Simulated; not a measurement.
A decomposition energy, worked out: Cd3SeS2

Method: DFT PBE, scalar-relativistic, plane waves, PAW. All cells share a 420 eV cutoff and Γ-centred k meshes spaced at most about 0.3 Å⁻¹ (about 0.25 or finer for metals, 2π included). No spin polarisation.

The zero of energy is the elements' standard structures at the same level; no fitted shifts are applied.

All energies are static (0 K, no zero-point motion). The reference forms of S and Se are held partly by dispersion forces, which this level lacks.

A trial structure of Cd3SeS2 (reached from: random cell; relaxed: space group P6/mmm (No. 191), a = 6.665 Å, c = 3.730 Å) has a formation energy of -0.207 eV/atom. At its composition the lowest mixture among the elements and 6 reference phases computed alike (others may be missing) consists of these:

```
       phase             source  ΔE_f (eV/atom)
CdS (P6_3mc)                COD          -0.660
CdSe (F-43m)  Materials Project          -0.633
```

Problem. Write the balanced decomposition and find its energy per atom, per formula unit and per mole of formula units.

Solution. Balancing Cd, Se and S gives Cd3SeS2 → 2 CdS + CdSe. The left side holds 6 atoms, and the products take 4/6 (CdS) and 2/6 (CdSe) of them. The mixture therefore lies at 4/6 × (-0.660) + 2/6 × (-0.633) = -0.651 eV/atom. The reaction energy is -0.651 − (-0.207) = -0.444 eV/atom. Times 6 atoms that is -2.664 eV per Cd3SeS2, and times 96.485 it is -257 kJ per mole of Cd3SeS2. Decomposition is downhill, so the trial structure is unstable against this mixture.
